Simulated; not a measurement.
Zn2NCl in space group Pna2_1 (No. 33; Zn on 4a, Zn on 4a, N on 4a, Cl on 4a), PBEsol (plane waves, PAW), all energies at zero smearing, with the estimated change up to a 700 eV cutoff added, with one set of potentials and settings (totals compare only within such a set). Cell of 16 atoms (8 Zn, 4 N, 4 Cl): -32012.334 eV.

```csv
element,reference phase,E (eV/atom)
Zn,"P6_3/mmc, 2 atoms in the cell",-3280.9077
N,"P2_13, 8 atoms in the cell",-378.4882
Cl,"Cmce, 4 atoms in the cell",-1060.8120
```

Formation energy per atom, worked out: (-32012.334 − 8×(-3280.9077) − 4×(-378.4882) − 4×(-1060.8120))/16 = -0.492 eV/atom (-47 kJ per mol of atoms), at 0 K, without zero-point energy or fitted corrections.

The workflow started from a Materials Project entry (that database holds measured and hypothetical structures alike); the Crystallography Open Database files this formula in space group No. 33, but the cells were not matched. Whether it is the stable phase at ambient conditions was not checked. The PBEsol relaxation kept the symmetry of its start; its stability against distortions is not shown here. The references are the lowest solids computed at this level, not always the standard phases (solids in place of the gases).

Potentials: the later of the program's two PAW sets.
